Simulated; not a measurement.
The current through a thin insulator falls as exp(−2kd), with k the slowest decay constant of states in the gap.

The yardstick is MgO. The Fermi level is put at mid-gap. Of the planes computed for each crystal, the one with the slowest decay is listed. Wanted: the thickness for 4 decades of attenuation, and how many decades a 1.0 nm film gains over the reference.

Methods, by column: plane, in the cell as filed, gap, decay constant k, slowest state: r²SCAN, complex band structure, on cells taken as filed or relaxed beforehand.

Not checked to be the ambient phase: CaClF (P4/nmm, tP6); LaSF (P4/nmm, tP6); BaHCl (P4/nmm, tP6). Spin–orbit coupling is left out unless named; it moves the gap of LaSF (P4/nmm, tP6) by under 0.05 eV; no shift is given for BaHCl (P4/nmm, tP6).

Working rules: decades per nm = 2k × 10 Å/ln 10 = 8.686 k; thickness = 4/(decades per nm); extra decades of a 1.0 nm film = 1.0 × (row − reference).

| crystal | plane, in the cell as filed | gap on the mesh (eV) | k at mid-gap (1/Å) | planes computed | slowest state | decades per nm | thickness (nm) | decades beyond the reference |
|---|---|---|---|---|---|---|---|---|
| MgO (rock salt), reference | (111) | 5.76 | 0.362 | 3 | at Γ | 3.144 | 1.27 | 0.0 |
| CaClF (P4/nmm, tP6) | (100) | 6.27 | 0.436 | 1 | at Γ | 2.083 | 1.92 | −1.1 |
| LaSF (P4/nmm, tP6) | (100) | 1.86 | 0.260 | 1 | at Γ | 2.258 | 1.77 | −0.9 |
| BaHCl (P4/nmm, tP6) | (111) | 3.82 | 0.403 | 1 | off Γ | 3.500 | 1.14 | 0.4 |

In one row the value of «decades per nm» was worked out wrongly and carried along the row. Which row, and what follows once it is corrected?

The row of CaClF (P4/nmm, tP6) shows 2.083. From its own inputs, decades per nm: 8.686 × 0.436 = 3.787. Carried on: thickness: 4/3.787 = 1.06 nm; decades beyond the reference: 1.0 × (3.787 − 3.144) = 0.6. The other rows agree with the rules.

With the correction: Ranking by decades per nm, highest first: CaClF (P4/nmm, tP6) (3.787 ± 0.23) ≈ BaHCl (P4/nmm, tP6) (3.500 ± 0.21), MgO (3.144 ± 0.19), LaSF (P4/nmm, tP6) (2.258 ± 0.14). The ± follows from allowances picked for this note (decay constant k 6 %), carried to first order and added in quadrature; ≈ joins neighbours closer than their two ± added in quadrature. 2 of the 3 others clearly beat the reference on this figure.

The gaps are the functional's own, as a rule smaller than measured ones, and k shrinks with them; planes not computed could decay more slowly; interface matching and symmetry filtering by the electrodes are not included. Where several phases of a formula are at hand, those over 0.1 eV/atom above the lowest were not drawn (by r²SCAN where it compared them, else by the largest value; a layered or molecular lowest phase counts only with a dispersion term); other phases could lie lower still. Crystals of Pb, Bi, Tl or Hg, those whose gap spin–orbit coupling moves by over 0.3 eV, and those of Te, I or Sb with no such test at hand were not drawn. Rows were sampled with a lean to familiar crystals, related or not, whatever their agreement with measurement; tables with many equal figures were not kept. Limits of the draw: gap over 1 eV, no layered crystals, primitive or conventional cells alone; no unfamiliar magnets, and cubic perovskites only if shown or known to be stable. As a rule kept out of such tables: 4f compounds, open-shell compounds run without a Hubbard term, cells found unstable in the tests at hand, cells close to a higher symmetry, and runs set to a pressure or over 12 % in volume from the crystal's fullest run.
